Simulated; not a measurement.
An input:

Input:
```yaml
crystal:
  lattice:
    - [0.0, 2.7217520481, 5.6333091799]
    - [1.4820312319, 0.0, 5.6333091799]
    - [1.4820312319, 2.7217520481, 0.0]
  atoms:
    - { symbol: Hg, position: [0.8713678829, 0.8713678829, 0.1286321171] }
    - { symbol: Hg, position: [0.1286321171, 0.1286321171, 0.8713678829] }
kpoints:
  mp_grid: { grid: [16, 16, 16] }
  band_path:
    path:
      - [[0.0, 0.0, 0.0], [0.5, 0.0, 0.5], [1.0, 0.5, 0.5], [0.5, 0.5, 0.0], [0.0, 0.0, 0.0], [0.0, 0.3414270323, 0.3414270323]]  # Γ-Y-T-Z-Γ-Σ_0
      - [[1.0, 0.6585729677, 0.6585729677], [1.0, 0.5, 0.5]]  # U_0-T
      - [[0.5, 0.0, 0.5], [0.5, 0.1931794568, 0.6931794568]]  # Y-C_0
      - [[0.5, 0.8068205432, 0.3068205432], [0.5, 0.5, 0.0]]  # A_0-Z
      - [[0.0, 0.0, 0.0], [0.5, 0.5, 0.5]]  # Γ-L
    npoints: 12
basis: { xc_grid: 2 }
hamiltonian:
  xc: lda
  pseudopotentials: { kind: paw }
scf:
  n_extra_bands: 8
  convergence: { dr2_threshold: 0.0000000001 }
  occupations: { method: gaussian, width: 0.1 }
checkpoint: { write: metal.run }
output:
  forces: true
  stress: true
  eigenvalues: true
  cutoff_correction: 700 eV
  dos:
    e_range: [-15.0, 12.0]
    de: 0.05
    nscf_kmesh: { grid: [24, 24, 24] }
    projected: { site_lists: { cell: [Hg] } }
```

Task: How many symmetry operations and irreducible k-points will the run report?

Result: 8 operations, 621 of 4096 k-points.

Task: With a cutoff of 420 eV, how many plane waves at Γ?

Result: 883.

It took very roughly 3 core-minutes on shared server cores.

Space group Fmmm. The first step of the workflow began from a Materials Project structure, measured or hypothetical; the Crystallography Open Database copy checked does not list it. It is not the usual solid phase (space group No. 166). The LDA relaxation kept the symmetry of its start; its stability against distortions is not shown here. The substance is a gas or liquid at ambient conditions. Scalar-relativistic: spin–orbit coupling is off unless named, which matters more the heavier the elements.

Potentials: the later of the program's two PAW sets.

The program is a plane-wave DFT code.
